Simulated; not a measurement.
Input and command of a calculation (plane waves; scalar-relativistic PAW potentials unless the input names others):

```yaml
crystal:
  lattice:
    - [2.6951154862, 0.0, 0.0]
    - [-1.3475577431, 2.3340384772, 0.0]
    - [0.0, 0.0, 4.199842858]
  atoms:
    - { symbol: Co, position: [0.6666666667, 0.3333333333, 0.5] }
    - { symbol: Mo, position: [0.3333333333, 0.6666666667, 0.0] }
basis:
  ecutwfc: 420
kpoints:
  mp_grid: { grid: [18, 18, 10] }
hamiltonian:
  xc: pbe
scf:
  occupations: { method: gaussian, width: 0.1 }
  max_iter: 1
output:
  forces: true
  eigenvalues: true
  stress: true
```

```bash
dft run input.yaml --threads 1 --pin off --max-ram 2560MiB --backend cpu --events-out ev --progress --plain --runs-dir out
```

Abridged log:
```
Basis set: ecut = 420 eV, 537 PW (Γ), exchange–correlation on 40×40×60 points (8 copies of the dense FFT grid, shifted against one another)
Bands: 20, of which v1, the nominal top of the filled ones, is band 16 counted from 1 (15 counted from 0)
Symmetry: 12 space group operations
k-points: 222 of 3240 (time reversal used)
SCF iter   1: F=—  HF=-10081.769620 eV  |F-HF|=—  |Δ(HF+E_count)|=         —  Δρ=1.26e-2  dr2=2.91e-2  ethr=1.77e-3  ⟨swp⟩=4.1  Hψ=41036  notcnv=0
```

Q: What should be changed?

A: The fault is too few SCF iterations (scf.max_iter: not typed → 1, the first being the value of the sound run). Setting it back cures it. The log, from which this was withheld above, says: «Error: did not converge after 1 iterations: dr2 = 2.91e-2 (threshold 1.00e-7), under the density mixer `msr1`, which `scf.mixing.algorithm: auto` chose by the deck's other keys (type `scf.mixing.algorithm: msr1` to keep it); raise `scf.max_iter`, which need not help a stalled SCF, or adjust the mixing (`scf.mixing`) or, under a smearing, its width (`scf.occupations.width` …» The run stopped without converging. A reference run on usual settings, whose relaxation ended at this geometry, converged, and the end of its own relaxation has pressure -0.02 GPa, largest force 0.000 eV/Å, no gap on the mesh.

Time: 4.2 s on 1 thread of Arm Neoverse V2 (shared host), peak memory 0.37 GiB.